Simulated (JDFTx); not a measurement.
System: LiTl(100) (Pm-3m bulk; lattice of mp-934, not re-optimised at this level), 1x1 cell of 5 atoms in 5 planes (Tl outermost, slab composition Li2Tl3), area 11.83 Å² a face, 7.3 Å between the outermost planes in a cell 22.9 Å high; k mesh 6×6×1, Fermi width 0.01 Ha, no spin polarisation. Whether this polymorph is the ambient one wasn't checked.

Profiles through the double layer of this slab, charged, in linear PCM (GLSSA13), water, 2 M KF; PBE, GBRV ultrasoft potentials, plane waves to 20/100 Ha, a modified build of JDFTx. z is the height above the outermost atoms, φ the plane-averaged electrostatic potential energy of an electron (zero in the bulk liquid), ρ_b the bound charge of solvent and ions, s the cavity shape function (0 in the solid, 1 in the liquid).

| z (Å) | n (e/Å³) | s | φ (eV) | ρ_b (10⁻³ e/Å³) |
|---|---|---|---|---|
| 1.02 | 0.1154 | 0.00 | -1.973 | -0.53 |
| 1.48 | 0.0289 | 0.00 | -0.926 | -5.67 |
| 1.95 | 0.0076 | 0.09 | -0.137 | -9.24 |
| 2.42 | 0.0022 | 0.61 | -0.034 | -0.11 |
| 2.89 | 0.0007 | 0.98 | -0.026 | 0.67 |
| 3.35 | 0.0002 | 1.00 | -0.021 | 0.22 |
| 3.82 | 0.0001 | 1.00 | -0.016 | 0.06 |
| 4.29 | 0.0000 | 1.00 | -0.013 | 0.01 |
| 4.76 | 0.0000 | 1.00 | -0.011 | 0.00 |
| 5.22 | 0.0000 | 1.00 | -0.009 | -0.01 |
| 5.69 | 0.0000 | 1.00 | -0.007 | -0.01 |
| 6.16 | 0.0000 | 1.00 | -0.006 | -0.01 |
| 6.62 | 0.0000 | 1.00 | -0.004 | -0.01 |
| 7.09 | 0.0000 | 1.00 | -0.004 | 0.00 |
| 7.56 | 0.0000 | 1.00 | -0.003 | 0.00 |

### Question
Is the electrode positively or negatively charged, and roughly by how much?

### Answer
Positively: σ = 11.0 μC/cm² per face. The liquid's bound charge is of the opposite sign overall, and far from the surface φ decays with the screening length (2.1 Å).
